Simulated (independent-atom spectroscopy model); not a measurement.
**X-ray reflectivity of SiC / MgO**

Calculated: specular X-ray reflectivity by Parratt recursion with Névot-Croce roughness and Henke factors; no beam divergence or background; θ is the grazing angle of incidence, not 2θ. Photon energy 8047.8 eV; layers from the top.

| layer | density (g/cm³) | thickness (nm) | roughness of its top (nm) |
| --- | --- | --- | --- |
| SiC | 3.18 | 4.14 | 0.35 |
| MgO | 3.58 | substrate | 0.86 |

```tsv
θ (°)	log₁₀ R
0.1	-0.01
0.15	-0.01
0.2	-0.01
0.25	-0.03
0.3	-0.80
0.35	-1.38
0.4	-1.77
0.45	-2.07
0.5	-2.32
0.55	-2.53
0.6	-2.70
0.65	-2.85
0.7	-2.97
0.75	-3.08
0.8	-3.18
0.85	-3.28
0.9	-3.38
0.95	-3.47
1	-3.57
1.05	-3.66
1.1	-3.76
1.15	-3.86
1.2	-3.96
1.25	-4.05
1.3	-4.15
1.35	-4.24
1.4	-4.33
1.45	-4.41
1.5	-4.49
1.55	-4.57
1.6	-4.64
1.65	-4.71
1.7	-4.78
1.75	-4.84
1.8	-4.91
1.85	-4.97
1.9	-5.03
1.95	-5.10
2	-5.16
2.05	-5.23
2.1	-5.29
2.15	-5.35
2.2	-5.42
2.25	-5.48
2.3	-5.55
2.35	-5.61
2.4	-5.68
2.45	-5.74
2.5	-5.80
2.55	-5.86
```

The reflectivity stays below one half from 0.3° on. Away from its ends the grid shows no minima deeper than 0.02 in log₁₀ R, and log₁₀ R is -5.9 at 2.55°.
